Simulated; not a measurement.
Two runs on SrCl₂

The cell was built from the fluorite type and relaxed in the same program, and has space group Fm-3m; it needn't be a known or the stable phase.

First run: DFT, PBE, PAW with the program's default frozen-core files, scalar-relativistic.

Command: `dft run input.yaml --threads 1 --pin off --max-ram 3072MiB --backend cpu --events-out ev --progress --plain --runs-dir out` The run took 16 s on 1 thread of Intel(R) Xeon(R) 6975P-C (Granite Rapids), on a shared host.

```yaml
crystal:
  lattice:
    - [0.0, 3.5202332848, 3.5202332848]
    - [3.5202332848, 0.0, 3.5202332848]
    - [3.5202332848, 3.5202332848, 0.0]
  atoms:
    - { symbol: Sr, position: [0.0, 0.0, 0.0] }
    - { symbol: Cl, position: [0.25, 0.25, 0.25] }
    - { symbol: Cl, position: [0.75, 0.75, 0.75] }
kpoints:
  mp_grid: { grid: [10, 10, 10] }
  band_path:
    path:
      - [0.0, 0.0, 0.0]
      - [0.5, 0.0, 0.5]
      - [0.625, 0.25, 0.625]
      - [0.375, 0.375, 0.75]
      - [0.0, 0.0, 0.0]
      - [0.5, 0.5, 0.5]
      - [0.5, 0.25, 0.75]
      - [0.5, 0.0, 0.5]
    npoints: 14
scf:
  occupations: { method: fermi_dirac, width: 0.08 }
hamiltonian:
  xc: pbe
  pseudopotentials: { kind: paw }
output:
  forces: true
  stress: true
  eigenvalues: true
  efg: { contact_densities: true }
  populations: true
  bader: true
  dos: { projected: true, de: 0.2, e_range: [-14, 8] }
  write_density: true
  write_potential: true
  elf: true
  volumetric_format: npy
```

Result: converged; pressure 0.01 GPa; gap on the k mesh 5.24 eV; 6 SCF iterations.

The input is then changed:

```diff
@@ -9,5 +9,5 @@
     - { symbol: Cl, position: [0.75, 0.75, 0.75] }
 kpoints:
-  mp_grid: { grid: [10, 10, 10] }
+  mp_grid: { grid: [5, 5, 5], shift: [0.5, 0.5, 0.5] }
   band_path:
     path:
@@ -23,4 +23,5 @@
 scf:
   occupations: { method: fermi_dirac, width: 0.08 }
+  algorithm: density_mixing
 hamiltonian:
   xc: pbe
@@ -32,9 +33,3 @@
   efg: { contact_densities: true }
   populations: true
-  bader: true
-  dos: { projected: true, de: 0.2, e_range: [-14, 8] }
-  write_density: true
-  write_potential: true
-  elf: true
-  volumetric_format: npy
```

What does the second run give?

It converged; energy at zero smearing 0.0 meV/atom from the first run; pressure 0.01 GPa; gap on the k mesh 5.54 eV (the mesh can miss the band edges); 6 SCF iterations.

The results part of its log:

```
SCF 1 converged in 6 iterations: F = -5710.731992 eV  dr2 = 4.52e-8
  greatest PAW one-centre occupation: 0.986 electrons in one spin orbital (limit 2), on the Sr atom at site 0 (counted from 0), in its partial waves of l = 0
NSCF: frozen V_eff on 99 k-points
SCF converged after 6 iterations
Free energy (F): -5710.731992 eV
Harris-Foulkes:  -5710.731992 eV  (|F-HF|=2.09e-8)
Internal energy: -5710.731992 eV  (E = F + TS)
E sigma→0 (E₀):  -5710.731992 eV
Fermi energy:    5.613844 eV
--- Per-component energies (eV) ---
  E_band       = -152.936620
  E_kinetic    = 567.706077
  E_local      = -1198.521629  (includes V_loc(G=0)·N_el)
  E_nonlocal   = 258.720572
  E_hartree    = 330.615721
  E_xc         = -388.733151
  E_vxc        = -407.551997  (∫ρ·V_xc dr)
  E_paw        = -4013.334118  (= ΣΔE_a)
  E_vpaw       = -34.525654  (= ΣTr[D̂ρ^β])
  E_aug_tail   = 0.000179  (compensation charges beyond the density's cutoff)
  E_ewald      = -1267.185644
  E_smearing   = -0.000000  (= −TS)
  E_closure    = 0.000000  (closes the sum)
  Σ components = -5710.731992   (vs F -5710.731992, Δ=0.00e0)
--- Forces (eV/Å), atoms counted from 1 ---
  atom   1  Sr    -0.00000000     0.00000000     0.00000000
  atom   2  Cl    -0.00000035    -0.00000035    -0.00000035
  atom   3  Cl     0.00000035     0.00000035     0.00000035
  max |Σ_I F_I| component: 2.31e-18 eV/Å
--- Stress (GPa, compression-positive) ---
        0.010372      -0.000005      -0.000005
       -0.000005       0.010372      -0.000005
       -0.000005      -0.000005       0.010372
  P = ⅓ Tr σ = 0.0104 GPa (0.104 kbar)
--- PAW observables at the nuclei: V_zz in 10²¹ V/m², potentials from the cell's mean, atoms counted from 1 ---
  atom   1  Sr V_zz =    -0.000132   η = 0.0000   by run symmetry: allowed
            electrostatic potential = -5504.869212 V   contact ρ = 401062.242639 e/Å³
  atom   2  Cl V_zz =    +0.000164   η = 0.0000   by run symmetry: allowed
            electrostatic potential = -1774.680279 V   contact ρ = 24093.612954 e/Å³
  atom   3  Cl V_zz =    +0.000164   η = 0.0000   by run symmetry: allowed
            electrostatic potential = -1774.680279 V   contact ρ = 24093.612954 e/Å³
--- Band table (eV; the first three rows and the last of 19) ---
  k-point 0: bands = ["-30.0707", "-12.0841", "-12.0558", "-12.0558", "-10.3201", "-9.5997", "0.8541", "0.8541", "0.8847", "2.4013", "2.4668", "2.4668", "8.3075", "9.0300", "9.0300", "11.1812"]
  k-point 1: bands = ["-30.0696", "-12.1857", "-12.0734", "-12.0595", "-10.1127", "-9.6803", "0.8783", "1.1013", "1.2540", "1.8336", "2.1039", "2.4845", "9.1719", "9.2530", "9.3381", "10.6480"]
  k-point 2: bands = ["-30.0683", "-12.2831", "-12.0886", "-12.0668", "-9.9699", "-9.6889", "1.0440", "1.3230", "1.4010", "1.7170", "1.7886", "2.1687", "9.3740", "9.5887", "10.0876", "10.8317"]
  k-point 18: bands = ["-30.0683", "-12.2996", "-12.0668", "-12.0668", "-9.9977", "-9.6679", "1.3603", "1.3603", "1.4016", "1.5783", "1.8362", "1.8362", "9.5426", "9.5426", "10.2724", "10.6503"]
--- Löwdin populations: 3 sites ---
  site symbol       q [e]
     0     Sr      8.3490
     1     Cl      7.7316
     2     Cl      7.7316
  spilling = 0.007830 (of n_electrons = 24.000000)
```
